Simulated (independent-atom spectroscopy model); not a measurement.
Calculated thin-foil intensities (RBEB ionisation, xraylib yields and rates) for an ideal detector. Only a fixed set of main lines is modelled (Kα, Kβ; from Sc Lℓ, Lη, Lα, Lβ1-4,6,15, Lγ1-3; from Gd Mα and Mβ, which are rough), and Siegbahn partners within 80 eV are merged at their weighted mean. Lines under 0.5 % are left out. Conditions: 60 keV beam, spectrum up to 40 keV.

Task: Which composition gives this spectrum?

```csv
energy (keV),relative intensity
2.767,3.7
2.957,1.1
2.996,16.1
3.133,100.0
3.147,9.4
3.317,38.4
3.389,9.6
3.430,0.72
3.528,10.1
3.718,4.0
3.951,1.8
12.809,0.52
12.968,4.5
15.619,1.0
16.202,1.5
22.984,5.2
23.174,9.7
26.083,2.7
```

In this model the signal per atom, relative to the largest, is 0.564 for the peak at 3.133, 1.00 for the peak at 2.996.

A. ThCd₂
B. ThCd₁₁
C. Th₆Cd₇
D. Th₆Cd₂₃

Result: B. Assignments: 2.767 Cd Lℓ, 2.957 Cd Lη, 2.996 Th Mα1,2, 3.133 Cd Lα1,2, 3.147 Th Mβ, 3.317 Cd Lβ1, 3.389 Cd Lβ3,4, 3.430 Cd Lβ6, 3.528 Cd Lβ2,15, 3.718 Cd Lγ1, 3.951 Cd Lγ2,3, 12.809 Th Lα2, 12.968 Th Lα1, 15.619 Th Lβ2,15, 16.202 Th Lβ1, 22.984 Cd Kα2, 23.174 Cd Kα1, 26.083 Cd Kβ1,3. Intensity over signal per atom gives Cd 100.0/0.564 ≈ 180, Th 16.1/1.00 ≈ 16, in the ratio 11 : 1.
